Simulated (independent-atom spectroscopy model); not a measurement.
H₅PbCBr₃N₂: X-ray fluorescence

Material: H₅PbCBr₃N₂, density 3.585 g/cm³ (from a DFT-relaxed cell). Calculated with the Sherman equation for a thick sample under monochromatic light: primary fluorescence only, ideal detector. Only a fixed set of main lines is modelled (Kα, Kβ; from Sc Lℓ, Lη, Lα, Lβ1-4,6,15, Lγ1-3; from Gd Mα and Mβ, which are rough), and Siegbahn partners within 80 eV are merged at their weighted mean. Lines under 1 keV or 0.3 % are left out.

Conditions: 12 keV photons, incidence 30°, take-off 60° from the surface.

| energy (keV) | assignment | relative intensity | depth (μm) |
| --- | --- | --- | --- |
| 1.293 | Br Lℓ | 1.0 | 1.1 |
| 1.339 | Br Lη | 0.46 | 1.2 |
| 1.481 | Br Lα1,2 | 30.8 | 1.4 |
| 1.526 | Br Lβ1 | 15.8 | 1.5 |
| 1.598 | Br Lβ3,4 | 2.3 | 0.69 |
| 2.347 | Pb Mα1,2 | 100.0 | 1.5 |
| 2.444 | Pb Mβ | 62.6 | 1.7 |

The depth is the 1/e sampling depth of each line in this geometry.

Task: How do the shares of the listed intensity compare with the atomic fractions?

Result: Pb: 76.4 % of the intensity, 8.3 % of the atoms; Br: 23.6 % of the intensity, 25.0 % of the atoms. Excitation, fluorescence yield and absorption in the matrix differ from line to line. No peak is listed for H, C, N (not excited, outside the range or under the cut).
